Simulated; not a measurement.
Cu₂Ni₃ and its competing phases

Level of theory: DFT PBE, scalar-relativistic, plane waves, PAW. Settings: cutoff 420 eV, Γ-centred meshes spaced at most about 0.3 Å⁻¹, and about 0.25 Å⁻¹ or finer for metals (2π included), Gaussian smearing. Spin is collinear.

Formation energies are uncorrected and refer to the elements' standard structures at the same level.

These are static total energies at zero pressure. The k mesh leaves some 4 meV/atom of noise in the energy of each metallic cell. Another magnetic order may lie lower.

The competitors are the elements and 2 reference phases of this chemical system (from databases or known types: CuNi, CuNi3), relaxed at the same level; other known phases may be missing.

The candidate was reached from: Cu and Ni ordered on fcc sites.

```yaml
crystal:
  lattice:
    - [1.25444, 0.72425, 10.31396]
    - [-1.25444, 0.72425, 10.31396]
    - [0.00000, -1.44850, 10.31396]
  atoms:
    - { symbol: Cu, position: [0.09975, 0.09975, 0.09975] }
    - { symbol: Cu, position: [0.90025, 0.90025, 0.90025] }
    - { symbol: Ni, position: [0.69907, 0.69907, 0.69907] }
    - { symbol: Ni, position: [0.30093, 0.30093, 0.30093] }
    - { symbol: Ni, position: [0.50000, 0.50000, 0.50000] }
```

Question: Into what would it decompose?

Answer: Its formation energy is 0.020 eV/atom. The lowest competing mixture at this composition is this:

```tsv
phase	space group	source	share of atoms	ΔE_f (eV/atom)
Cu	-	element	0.4000	-0.0001
Ni	-	element	0.6000	-0.0004
```

The lowest database cells of Cu (-0.0001) and Ni (-0.0004) lie slightly below the reference, hence the non-zero entries.

The mixture lies at 0.000 eV/atom, and the candidate lies 20 meV/atom above it. The candidate matches no cell in the subsets of the Crystallography Open Database and the Materials Project at hand. That margin is within the range where metastable phases are often made. Whether it is a true minimum wasn't tested by phonons. It carries parallel moments up to 0.4 μB.
